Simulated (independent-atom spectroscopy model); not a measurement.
Calculated for a thin film: kinematic factor at the mean atomic weight, Rutherford cross section in the laboratory frame with L'Ecuyer screening, area = atoms × cross section. Energy loss, isotope splitting and nuclear resonances are left out, resolution is ideal, and atoms about as light as the ion give no peak. Conditions: 2 MeV ⁴He ions, scattering angle 160°.

Q: Which composition gives this spectrum?

| energy (keV) | relative intensity |
| --- | --- |
| 1675 | 16.4 |
| 1732 | 100.0 |
| 1760 | 58.8 |

In this model the signal per atom, relative to the largest, is 0.556 for the peak at 1675, 0.850 for the peak at 1732, 1.00 for the peak at 1760.

A. SrAgSb
B. SrAg₄Sb₂
C. Sr₂Ag₂Sb
D. Sr₂Ag₃Sb

A: B. Assignments: 1675 Sr, 1732 Ag, 1760 Sb. Intensity over signal per atom gives Sr 16.4/0.556 ≈ 29, Ag 100.0/0.850 ≈ 120, Sb 58.8/1.00 ≈ 59, in the ratio 1 : 4 : 2.
